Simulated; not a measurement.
Question: Each is relaxed and computed with r²SCAN (plane waves, PAW). Which is the only one with a gap?
A. Cs2KScF6, Fm-3m (K on 4b, Cs on 8c, Sc on 4a, F on 24e)
B. ScSi, Cmcm (Sc on 4c, Si on 4c)
C. Sc3SnC, anti-perovskite
D. Fe3Si, Fm-3m (Fe on 8c, Fe on 4b, Si on 4a)

Answer: A, Cs2KScF6, Fm-3m (K on 4b, Cs on 8c, Sc on 4a, F on 24e). Cs2KScF6: gap 7.90 eV (direct); Sc3SnC: metal; ScSi: metal; Fe3Si: metal. Spin orders computed, not proven ground states: Fe3Si, Fm-3m (Fe on 8c, Fe on 4b, Si on 4a) ferromagnetic. Standing as an ambient phase not checked: Cs2KScF6, Fm-3m (K on 4b, Cs on 8c, Sc on 4a, F on 24e); Sc3SnC, anti-perovskite; ScSi, Cmcm (Sc on 4c, Si on 4c); Fe3Si, Fm-3m (Fe on 8c, Fe on 4b, Si on 4a). All cells were relaxed under the symmetry of their starts (and spin orders); stability against distortions was not tested throughout. Rows with no word on spin ran without spin polarisation. Scalar-relativistic: spin–orbit coupling is off unless named, which matters more the heavier the elements.

Potentials: the later of the program's two PAW sets.
